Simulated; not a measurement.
A starting guess for SrGaHO$_{2}$:

```xyz
5
Lattice="3.8985 0.0000 0.0000 0.0000 3.8985 0.0000 0.0000 0.0000 3.6406" Properties=species:S:1:pos:R:3 pbc="T T T"
Sr     1.9492     1.9492     1.8203
Ga     0.0000     0.0000     0.0000
O      1.9492     0.0000     0.0000
O      0.0000     1.9492     0.0000
H      0.0000     0.0000     1.8203
```

What pressure does r²SCAN (plane waves, PAW) find here?

1.9 GPa.

Cell and atoms are relaxed under the start's symmetry. What changes?

The volume grows by 1.0 % and the energy changes by -2 meV/atom; space group P4/mmm. Structure at the end of this first relaxation, on a coarse k-mesh:
```xyz
5
Lattice="3.9384 0.0000 0.0000 0.0000 3.9384 0.0000 0.0000 0.0000 3.6015" Properties=species:S:1:pos:R:3 pbc="T T T"
Sr     1.9692     1.9692     1.8007
Ga     0.0000     0.0000     0.0000
O      1.9692     0.0000     0.0000
O      0.0000     1.9692     0.0000
H      0.0000     0.0000     1.8007
```

The start of the workflow was typed in or built on a structure type; neither database checked (COD, Materials Project) lists it. Its standing as an ambient phase is unchecked. The r²SCAN relaxation kept the symmetry of its start; whether a distortion lowers the energy is not shown.

Potentials: the earlier of the program's two PAW sets. The files were generated under PBE; for other functionals the program regenerates the frozen cores, and for LDA and PBEsol the local potential too.
